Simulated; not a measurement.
A starting guess for TiAlMo2C2:

```
CELL_PARAMETERS angstrom
      2.99700     0.00000     0.00000
     -1.49850     2.59548     0.00000
      0.00000     0.00000    18.66100
ATOMIC_POSITIONS crystal
  Mo 0.66667 0.33333 0.36492
  Mo 0.33333 0.66667 0.63508
  Mo 0.33333 0.66667 0.86492
  Mo 0.66667 0.33333 0.13508
  Ti 0.00000 0.00000 0.50000
  Ti 0.00000 0.00000 0.00000
  Al 0.00000 0.00000 0.75000
  Al 0.00000 0.00000 0.25000
  C  0.33333 0.66667 0.42751
  C  0.66667 0.33333 0.57249
  C  0.66667 0.33333 0.92751
  C  0.33333 0.66667 0.07249
```

Q: What pressure and largest force component does PBE (plane waves, PAW) find here?

A: 2.0 GPa and 1.24 eV/Å.

Q: Cell and atoms are relaxed under the start's symmetry. What changes?

A: The volume grows by 0.6 % and the energy changes by -15 meV/atom; space group P6_3/mmc. Structure at the end of this first relaxation, on a coarse k-mesh:
```
CELL_PARAMETERS angstrom
      3.00047     0.00000     0.00000
     -1.50023     2.59848     0.00000
      0.00000     0.00000    18.73690
ATOMIC_POSITIONS crystal
  Mo 0.66667 0.33333 0.36655
  Mo 0.33333 0.66667 0.63345
  Mo 0.33333 0.66667 0.86655
  Mo 0.66667 0.33333 0.13345
  Ti 0.00000 0.00000 0.50000
  Ti 0.00000 0.00000 0.00000
  Al 0.00000 0.00000 0.75000
  Al 0.00000 0.00000 0.25000
  C  0.33333 0.66667 0.43149
  C  0.66667 0.33333 0.56851
  C  0.66667 0.33333 0.93149
  C  0.33333 0.66667 0.06851
```

The start of the workflow was typed in or built on a structure type; neither database checked (COD, Materials Project) lists it. Whether it is the stable phase at ambient conditions was not checked. The cell was relaxed with PBE under the symmetry of its start; its stability against distortions is not shown here. No spin polarisation was allowed.

Potentials: the earlier of the program's two PAW sets.
